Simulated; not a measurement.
**Data sheet: MgO (DFT)**

MgO:
```
CELL_PARAMETERS angstrom
      3.01858     0.00000     0.00000
      0.00000     3.01858     0.00000
      0.00000     0.00000     5.42963
ATOMIC_POSITIONS crystal
  Mg 0.00000 0.50000 0.00000
  Mg 0.50000 0.00000 0.50000
  O  0.00000 0.00000 0.25000
  O  0.00000 0.00000 0.75000
```

Space group P4_2/mmc (No. 131); conventional cell a = b = 3.0186 Å, c = 5.4296 Å, α = β = γ = 90.00°.

Method: DFT-PBE with PAW potentials. Structure relaxed to zero pressure with the same functional. Other levels are named where they apply.

**Cell and energy**

- Volume per atom = 12.37 Å³
- Density = 2.71 g/cm³
- Formation energy from the elements (no fitted shifts) = -2.16 eV/atom

**Electronic structure**

- Band gap = 1.16 eV (indirect)
- Valence-band maximum = at M
- Conduction-band minimum = at Γ
- Smallest direct gap on the standard path = 1.30 eV
- Electron effective mass = 0.22, 0.22, 0.27 mₑ (principal values)
- HSE06 gap on the PBE cell = 2.59 eV

**Mechanics**

- Bulk modulus (Birch–Murnaghan fit): 102 GPa
- Pressure derivative B′: 3.9
- Elastic constants (relaxed ions, GPa): C11 = 249, C12 = -10.6, C13 = 34.5, C33 = 362, C44 = -37.8, C66 = -29.6
- Mechanical stability: unstable (C has a negative eigenvalue)

**Dielectric response**

- Electronic dielectric constant ε∞ (DFPT) = 3.98 (xx = yy), 3.66 (zz)
- Static dielectric constant ε0 (ions relaxed, cell fixed) = 12.2 (xx = yy), 7.20 (zz)
- Born charges (a third of the trace) = Mg +1.94, O -1.94 e

**Phonons**

- Highest zone-centre frequency (without LO–TO term): 617 cm^-1
- Zone-centre stability: no imaginary mode at Γ
- Dynamical stability on the path: unstable, down to 178i cm⁻¹

**Charges**

- Bader charges: Mg +1.68, O -1.68 e

A made-up cell: these elements were put on the sites of a structure type; neither database checked (COD, Materials Project) lists it. It is not the phase usual at ambient conditions (space group No. 225). Symmetry was held in the PBE relaxation. The references are the lowest solids computed at this level, not always the standard phases (solids in place of the gases).

Potentials: the later of the program's two PAW sets.
